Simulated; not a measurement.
An input:

Input:
```yaml
crystal:
  lattice:
    - [4.0547552166, 0.0, 0.0]
    - [0.0, 4.0547552166, 0.0]
    - [0.0, 0.0, 6.9706890369]
  atoms:
    - { symbol: La, position: [0.0, 0.5, 0.7700448334] }
    - { symbol: La, position: [0.5, 0.0, 0.2299551666] }
    - { symbol: S, position: [0.5, 0.0, 0.6516552273] }
    - { symbol: S, position: [0.0, 0.5, 0.3483447727] }
    - { symbol: F, position: [0.5, 0.5, 0.0] }
    - { symbol: F, position: [0.0, 0.0, 0.0] }
kpoints:
  mp_grid: { grid: [7, 7, 4] }
  band_path:
    path:
      - [[0.0, 0.0, 0.0], [0.0, 0.5, 0.0], [0.5, 0.5, 0.0], [0.0, 0.0, 0.0], [0.0, 0.0, 0.5], [0.0, 0.5, 0.5], [0.5, 0.5, 0.5], [0.0, 0.0, 0.5]]  # Γ-X-M-Γ-Z-R-A-Z
      - [[0.0, 0.5, 0.0], [0.0, 0.5, 0.5]]  # X-R
      - [[0.5, 0.5, 0.0], [0.5, 0.5, 0.5]]  # M-A
      - [VBM, CBM]
    npoints: 12
hamiltonian:
  xc: r2scan
  pseudopotentials: { kind: paw }
scf:
  n_extra_bands: 12
  convergence: { dr2_threshold: 0.0000000001 }
  occupations: { method: fixed }
checkpoint: { write: static.run }
output:
  forces: true
  stress: true
  eigenvalues: true
  cutoff_correction: 700 eV
  dos:
    e_range: [-15.0, 12.0]
    de: 0.05
    nscf_kmesh: { grid: [10, 10, 6] }
    projected: { site_lists: { cell: [F, La, S] } }
```

**Question.** How many symmetry operations and irreducible k-points will the run report?

**Answer.** 16 operations, 30 of 196 k-points.

**Question.** With a cutoff of 500 eV, how many plane waves at Γ?

**Answer.** 2961.

It took roughly 80 core-seconds on shared server cores.

Space group P4/nmm. The first step of the workflow began from a Materials Project structure, measured or hypothetical; the Crystallography Open Database files this formula in space group No. 129, but the cells were not matched. Whether it is the stable phase at ambient conditions was not checked. The cell was relaxed with r²SCAN under the symmetry of its start; its stability against distortions is not shown here. Spin–orbit coupling is left out wherever it is not named.

Potentials: the later of the program's two PAW sets.

The program is a plane-wave DFT code.
